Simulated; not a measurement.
The relaxed structure here is a generated cell of Cd: the first start was made by a random draw of sites in a space group, and the end was not matched to a known phase here, so it may be hypothetical. Known forms of Cd include space group No. 194.

The end point of a relaxation of Cd. The numbers are results of PBEsol (plane waves to 420 eV, PAW, scalar-relativistic), not measurements.

```cif
data_Cd3
_chemical_formula_sum 'Cd3'
_space_group_name_H-M_alt 'P 1'
_space_group_IT_number 1
_cell_length_a 4.97147
_cell_length_b 4.97147
_cell_length_c 4.97147
_cell_angle_alpha 141.767
_cell_angle_beta 119.379
_cell_angle_gamma 73.974
loop_
_space_group_symop_operation_xyz
  'x, y, z'
loop_
_atom_site_label
_atom_site_type_symbol
_atom_site_fract_x
_atom_site_fract_y
_atom_site_fract_z
_atom_site_occupancy
Cd1 Cd 0.31391 0.31391 0.00000 1
Cd2 Cd 0.68609 0.68609 0.00000 1
Cd3 Cd 0.00000 0.50000 0.50000 1
```

Problem. Determine the symmetry and give the standard cell with its independent sites.

Solution. Space group Immm (No. 71); a = 3.256 Å, b = 5.018 Å, c = 7.942 Å, α = 90.00°, β = 90.00°, γ = 90.00°

```tsv
atom	site	symmetry	x	y	z
Cd	4i	mm2	0.0000	0.0000	0.3139
Cd	2b	mmm	0.5000	0.0000	0.0000
```

Problem. Give the shortest distances between elements (the closest pairs, up to four, under 3.6 Å).

Solution. Cd–Cd 2.91 Å.

```yaml
volume_per_atom: 21.63 Å³
band_gap: no gap (metallic)
Density of states at the Fermi level: about 0.29 states/eV/atom (0.05 eV Fermi–Dirac broadening, 17×17×17 k-mesh)
```

No spin polarisation in the result.

The run could not lose the symmetry of its start, so the end can be a saddle point.
